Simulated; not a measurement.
Values for one crystal, relaxed and computed with DFT-LDA with PAW potentials; other levels are named.

| Item | Result |
|---|---|
| Volume per atom | 17.21 Å³ |
| Electronic character | metallic (no gap) |
| Density of states at the Fermi level | 1.3 states/eV per atom (mean over ±0.08 eV) |
| Hill bulk and shear moduli | 218 and 67.6 GPa |
| Young's modulus | 184 GPa |
| Pressure derivative B′ | 3.8 |
| Mechanical stability | stable (all eigenvalues of C positive) |

**Question.** Which of these materials gives this?
(A) V, bcc (W type)
(B) Rh, fcc (Cu type)
(C) Ta, bcc (W type)
(D) Zr, bcc (W type)

**Answer.** C, Ta, bcc (W type)

Space group Im-3m (bcc (W type)). Symmetry was held in the LDA relaxation. The run is not spin-polarised. As this level gives no gap, shear constants depend on the k-mesh and smearing (Fermi–Dirac, 0.1 eV here). Spin–orbit coupling is left out wherever it is not named.

Potentials: the earlier of the program's two PAW sets. The files were generated under PBE; for other functionals the program regenerates the frozen cores, and for LDA and PBEsol the local potential too.
